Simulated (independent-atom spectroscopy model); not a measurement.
**Ion backscattering of K₃ErF₆**

Material: K₃ErF₆, density 3.649 g/cm³ (from a DFT-relaxed cell). Simulated ion backscattering from a thin film (Rutherford cross sections with L'Ecuyer screening, mean atomic weights, no energy loss or resonances); ideal resolution, and atoms about as light as the ion give no peak.

Conditions: 0.2 MeV ¹H ions, scattering angle 165°.

```tsv
energy (keV)	assignment	relative intensity	kinematic factor	cross section (b/sr)
162.3	F	11.2	0.8117	2.69
180.7	K	24.8	0.9036	11.9
195.3	Er	100.0	0.9766	144
```

Q: How do the shares of the listed intensity compare with the atomic fractions?

A: Er: 73.6 % of the intensity, 10.0 % of the atoms; K: 18.2 % of the intensity, 30.0 % of the atoms; F: 8.2 % of the intensity, 60.0 % of the atoms. The Rutherford cross section grows roughly as Z².
